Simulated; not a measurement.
Geometry optimisation: input, command and trajectory.

```yaml
crystal:
  lattice:
    - [-3.0647020216, -3.0647020216, -4.5650858935]
    - [3.0647020216, -3.0647020216, 4.5650858935]
    - [-3.0647020216, 3.0647020216, 4.5650858935]
  atoms:
    - { symbol: Al, position: [0.0, 0.0, 0.5] }
    - { symbol: Al, position: [0.0, 0.5, 0.0] }
    - { symbol: Al, position: [0.5, 0.0, 0.0] }
    - { symbol: Al, position: [0.5, 0.5, 0.5] }
    - { symbol: Ga, position: [0.5, 0.0, 0.5] }
    - { symbol: Zn, position: [0.5, 0.5, 1.0] }
    - { symbol: Zn, position: [1.0, 0.0, 1.0] }
    - { symbol: Zn, position: [1.0, 0.5, 0.5] }
    - { symbol: "N", position: [0.25, 0.3669003129, 0.6169003129] }
    - { symbol: "N", position: [0.25, 0.8669003129, 0.1169003129] }
    - { symbol: "N", position: [0.75, 0.3669003129, 0.1169003129] }
    - { symbol: "N", position: [0.75, 0.8669003129, 0.6169003129] }
    - { symbol: "N", position: [0.75, 0.8830996871, 0.1330996871] }
    - { symbol: "N", position: [0.75, 0.3830996871, 0.6330996871] }
    - { symbol: "N", position: [0.25, 0.8830996871, 0.6330996871] }
    - { symbol: "N", position: [0.25, 0.3830996871, 0.1330996871] }
basis:
  ecutwfc: 420
kpoints:
  mp_grid: { grid: [8, 8, 8] }
hamiltonian:
  xc: lda
scf:
  occupations: { method: gaussian, width: 0.1 }
output:
  forces: true
  stress: true
  eigenvalues: true
relax:
  adjacent_minimum: "off"
  f_tol: 0.015
  max_steps: 60
  cell: { stress_tol: 0.15 }
```

```bash
dft run input.yaml --threads 2 --pin off --max-ram 5120MiB --backend cpu --events-out ev --progress --plain --runs-dir out
```

All numbers below come from DFT LDA, scalar-relativistic, plane waves, PAW.

Of 5 frames 4 are shown, positions in Å and forces in eV/Å; the SCF threshold varies from step to step. Steps run on the plane waves of an earlier cell, with a Pulay correction in the pressure. The basis is chosen afresh for the last frame, the zero of the energies, and at times for earlier ones too; energy and pressure can step there, also at an unchanged geometry. Where two frames share a geometry here, they differ by under 2 meV/atom and 0.3 GPa.

```xyz
16
Lattice="-3.0647 -3.0647 -4.5651 3.0647 -3.0647 4.5651 -3.0647 3.0647 4.5651" Properties=species:S:1:pos:R:3:forces:R:3 pbc="T T T" step=1 free_energy_over_end_meV_per_atom=3.19 pressure_GPa=0.07
Al   -1.5324    1.5324    2.2825   -0.1355    0.1355    0.0000
Al    1.5324   -1.5324    2.2825    0.1355   -0.1355    0.0000
Al   -1.5324   -1.5324   -2.2825    0.1355    0.1355    0.0000
Al   -1.5324   -1.5324    2.2825   -0.1355   -0.1355    0.0000
Ga   -3.0647    0.0000    0.0000    0.0000    0.0000    0.0000
Zn   -3.0647    0.0000    4.5651    0.0000    0.0000    0.0000
Zn   -6.1294    0.0000    0.0000    0.0000    0.0000   -0.0044
Zn   -3.0647   -3.0647    0.0000    0.0000    0.0000    0.0044
N    -1.5324    0.0000    3.3499    0.0350    0.0000   -0.1855
N     1.5324   -3.0647    3.3499   -0.5813    0.0000    0.2173
N    -1.5324   -3.0647   -1.2152   -0.0350    0.0000   -0.1855
N    -1.5324   -3.0647    3.3499    0.5813    0.0000    0.2173
N     0.0000   -4.5971    1.2152    0.0000   -0.0350    0.1855
N    -3.0647   -1.5324    1.2152    0.0000    0.5813   -0.2173
N     0.0000   -1.5324    5.7803    0.0000   -0.5813   -0.2173
N     0.0000   -1.5324    1.2152    0.0000    0.0350    0.1855
16
Lattice="-3.0693 -3.0693 -4.5531 3.0693 -3.0693 4.5531 -3.0693 3.0693 4.5531" Properties=species:S:1:pos:R:3:forces:R:3 pbc="T T T" step=2 free_energy_over_end_meV_per_atom=0.81 pressure_GPa=0.04
Al   -1.5401    1.5401    2.2765   -0.0734    0.0734    0.0000
Al    1.5401   -1.5401    2.2765    0.0734   -0.0734    0.0000
Al   -1.5292   -1.5292   -2.2765    0.0734    0.0734    0.0000
Al   -1.5401   -1.5401    2.2765   -0.0734   -0.0734    0.0000
Ga   -3.0693    0.0000    0.0000    0.0000    0.0000    0.0000
Zn   -3.0693    0.0000    4.5531    0.0000    0.0000    0.0000
Zn   -6.1386    0.0000    0.0013    0.0000    0.0000    0.0102
Zn   -3.0693   -3.0693   -0.0013    0.0000    0.0000   -0.0102
N    -1.5349    0.0000    3.3337    0.0146    0.0000   -0.0846
N     1.5214   -3.0693    3.3487   -0.2906    0.0000    0.0823
N    -1.5344   -3.0693   -1.2194   -0.0146    0.0000   -0.0846
N    -1.5214   -3.0693    3.3487    0.2906    0.0000    0.0823
N     0.0000   -4.6037    1.2194    0.0000   -0.0146    0.0846
N    -3.0693   -1.5214    1.2044    0.0000    0.2906   -0.0823
N     0.0000   -1.5479    5.7574    0.0000   -0.2906   -0.0823
N     0.0000   -1.5349    1.2194    0.0000    0.0146    0.0846
16
Lattice="-3.0760 -3.0760 -4.5366 3.0760 -3.0760 4.5366 -3.0760 3.0760 4.5366" Properties=species:S:1:pos:R:3:forces:R:3 pbc="T T T" step=3 free_energy_over_end_meV_per_atom=0.07 pressure_GPa=-0.01
Al   -1.5482    1.5482    2.2683   -0.0117    0.0117    0.0000
Al    1.5482   -1.5482    2.2683    0.0117   -0.0117    0.0000
Al   -1.5277   -1.5277   -2.2683    0.0117    0.0117    0.0000
Al   -1.5482   -1.5482    2.2683   -0.0117   -0.0117    0.0000
Ga   -3.0760    0.0000    0.0000    0.0000    0.0000    0.0000
Zn   -3.0760    0.0000    4.5366    0.0000    0.0000    0.0000
Zn   -6.1520    0.0000    0.0019    0.0000    0.0000    0.0095
Zn   -3.0760   -3.0760   -0.0019    0.0000    0.0000   -0.0095
N    -1.5383    0.0000    3.3153    0.0035    0.0000    0.0074
N     1.5107   -3.0760    3.3419    0.0137    0.0000   -0.0279
N    -1.5377   -3.0760   -1.2213   -0.0035    0.0000    0.0074
N    -1.5107   -3.0760    3.3419   -0.0137    0.0000   -0.0279
N     0.0000   -4.6136    1.2213    0.0000   -0.0035   -0.0074
N    -3.0760   -1.5107    1.1947    0.0000   -0.0137    0.0279
N     0.0000   -1.5653    5.7312    0.0000    0.0137    0.0279
N     0.0000   -1.5383    1.2213    0.0000    0.0035   -0.0074
16
Lattice="-3.0767 -3.0767 -4.5318 3.0767 -3.0767 4.5318 -3.0767 3.0767 4.5318" Properties=species:S:1:pos:R:3:forces:R:3 pbc="T T T" step=5 free_energy_over_end_meV_per_atom=0.00 pressure_GPa=0.12
Al   -1.5490    1.5490    2.2659   -0.0043    0.0043    0.0000
Al    1.5490   -1.5490    2.2659    0.0043   -0.0043    0.0000
Al   -1.5277   -1.5277   -2.2659    0.0043    0.0043    0.0000
Al   -1.5490   -1.5490    2.2659   -0.0043   -0.0043    0.0000
Ga   -3.0767    0.0000    0.0000    0.0000    0.0000    0.0000
Zn   -3.0767    0.0000    4.5318    0.0000    0.0000    0.0000
Zn   -6.1534    0.0000    0.0022    0.0000    0.0000    0.0055
Zn   -3.0767   -3.0767   -0.0022    0.0000    0.0000   -0.0055
N    -1.5386    0.0000    3.3118    0.0022    0.0000    0.0051
N     1.5117   -3.0767    3.3377    0.0005    0.0000   -0.0066
N    -1.5381   -3.0767   -1.2200   -0.0022    0.0000    0.0051
N    -1.5117   -3.0767    3.3377   -0.0005    0.0000   -0.0066
N     0.0000   -4.6148    1.2200    0.0000   -0.0022   -0.0051
N    -3.0767   -1.5117    1.1941    0.0000   -0.0005    0.0066
N     0.0000   -1.5650    5.7259    0.0000    0.0005    0.0066
N     0.0000   -1.5386    1.2200    0.0000    0.0022   -0.0051
```

The run took 110 s on 2 threads of Oxide Virtual Turin-like Processor (Zen 5) (shared host), peak memory 0.88 GiB.

